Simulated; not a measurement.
The following input was run with an electronic-structure code.

```yaml
crystal:
  lattice:
    - [-2.6168277108, 2.6168277108, 4.5575683746]
    - [2.6168277108, -2.6168277108, 4.5575683746]
    - [2.6168277108, 2.6168277108, -4.5575683746]
  atoms:
    - { symbol: Na, position: [0.7653266399, 0.2653266399, 0.5] }
    - { symbol: Na, position: [0.2653266399, 0.7653266399, 0.5] }
    - { symbol: Na, position: [0.4955739986, 0.4955739986, 0.0] }
    - { symbol: Cd, position: [-0.0262272783, -0.0262272783, 0.0] }
basis:
  ecutwfc: 420
kpoints:
  mp_grid: { grid: [10, 10, 10] }
hamiltonian:
  xc: pbe
scf:
  occupations: { method: gaussian, width: 0.1 }
output:
  forces: true
  stress: true
  eigenvalues: true
```

Run as
```bash
dft run input.yaml --threads 1 --pin off --max-ram 1331MiB --backend cpu --events-out ev --progress --plain --runs-dir out
```

These are results of DFT PBE, scalar-relativistic, plane waves, PAW, not measurements.

Abridged output (final results; tables in files aren't shown):

```
SCF 1 converged in 7 iterations: F = -12713.815395 eV  dr2 = 1.03e-8
SCF converged after 7 iterations
Free energy (F): -12713.815395 eV
Harris-Foulkes:  -12713.815395 eV  (|F-HF|=1.93e-9)
Internal energy: -12713.808593 eV  (E = F + TS)
E sigma→0 (E₀):  -12713.811994 eV
Entropy (-TS):   -0.006802 eV (-1.701 meV/atom)
Fermi energy:    4.091170 eV
--- Per-component energies (eV) ---
  E_band       = -1255.302858
  E_kinetic    = 865.818663
  E_local      = -8259.322258  (includes V_loc(G=0)·N_el)
  E_nonlocal   = 376.948847
  E_hartree    = 3394.692695
  E_xc         = -292.223949
  E_vxc        = -369.930130  (∫ρ·V_xc dr)
  E_paw        = -4871.486313  (= ΣΔE_a)
  E_vpaw       = -658.203715  (= ΣTr[D̂ρ^β])
  E_aug_tail   = -0.000107  (compensation charges beyond the density's cutoff)
  E_ewald      = -3928.236171
  E_smearing   = -0.006802  (= −TS)
--- Forces (eV/Å), atoms counted from 1 ---
  atom   1  Na     0.00000000     0.00000000    -0.26446334
  atom   2  Na     0.00000000     0.00000000    -0.26446334
  atom   3  Na     0.00000000     0.00000000     0.20900246
  atom   4  Cd     0.00000000     0.00000000     0.31997441
--- Stress (GPa, compression-positive) ---
       -0.014108       0.000000       0.000000
        0.000000      -0.014108       0.000000
        0.000000       0.000000      -0.149854
  P = ⅓ Tr σ = -0.0594 GPa (-0.594 kbar)
--- Band table (eV; the first three rows and the last of 102) ---
  k-point 0: bands = ["-98.6603", "-59.7063", "-59.7063", "-59.7058", "-48.8915", "-48.7013", "-48.6999", "-20.8306", "-20.8073", "-20.8073", "-20.6367", "-20.6367", "-20.6177", "-20.6176", "-20.6158", "-20.6158", "-4.5147", "-4.5068", "-4.5068", "-4.4940", "-4.4934", "-0.6961", "5.8659", "6.0336", "6.0336", "6.1238", "7.3933", "7.6444", "7.6444"]
  k-point 1: bands = ["-98.6603", "-59.7063", "-59.7063", "-59.7058", "-48.8915", "-48.7012", "-48.6999", "-20.8306", "-20.8075", "-20.8073", "-20.6368", "-20.6348", "-20.6180", "-20.6176", "-20.6176", "-20.6156", "-4.5121", "-4.5078", "-4.5065", "-4.4950", "-4.4922", "-0.5936", "5.0901", "5.6336", "5.7344", "6.9028", "7.1614", "7.2248", "8.3141"]
  k-point 2: bands = ["-98.6603", "-59.7063", "-59.7063", "-59.7058", "-48.8915", "-48.7011", "-48.7001", "-20.8309", "-20.8080", "-20.8072", "-20.6371", "-20.6300", "-20.6233", "-20.6176", "-20.6175", "-20.6149", "-4.5106", "-4.5056", "-4.5050", "-4.4981", "-4.4891", "-0.2930", "4.3080", "5.0077", "5.2052", "6.6190", "6.9803", "7.3094", "8.1078"]
  k-point 101: bands = ["-98.6603", "-59.7063", "-59.7063", "-59.7058", "-48.8915", "-48.7013", "-48.6999", "-20.8288", "-20.8084", "-20.8084", "-20.6352", "-20.6352", "-20.6222", "-20.6163", "-20.6163", "-20.6155", "-4.5194", "-4.4995", "-4.4995", "-4.4963", "-4.4917", "0.4037", "2.1183", "4.9345", "4.9345", "5.3289", "6.7194", "11.1345", "11.1640"]
```

Self-consistency was reached.

Timing: the PBE single point behind this (4 atoms in its input) needed 30 s of wall time on one thread (processor not recorded). The program was a development build.
